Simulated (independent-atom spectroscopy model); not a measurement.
**Angle-resolved photoemission from 4.1 nm TaN on Si**

Model calculation of the angle-resolved photoelectron peak ratio of a uniform film on a substrate, with effective attenuation lengths from TPP-2M inelastic mean free paths (nominal band gaps) corrected for elastic scattering by the single-scattering albedo, Dirac-Hartree-Slater cross sections, magic-angle geometry in the dipole approximation. Angles are from the surface normal. Film TaN (13.83 g/cm³) on Si (2.33 g/cm³), photon energy 1253.6 eV, peaks Ta 4d5/2 (film) and Si 2s (substrate).

Attenuation lengths: 1.19 nm for the film peak in the film, 1.26 nm for the substrate peak in the film and 2.33 nm in the substrate.

The ratio is R = R∞·[1 − exp(−d/(L_f cos θ))]/exp(−d/(L_s cos θ)), with L_f and L_s the first two lengths and R∞ = 3.910 the ratio of the bulk signals, which holds the third.

```tsv
emission angle (°)	film/substrate ratio
0	99.0
10	104
20	123
30	166
40	274
```
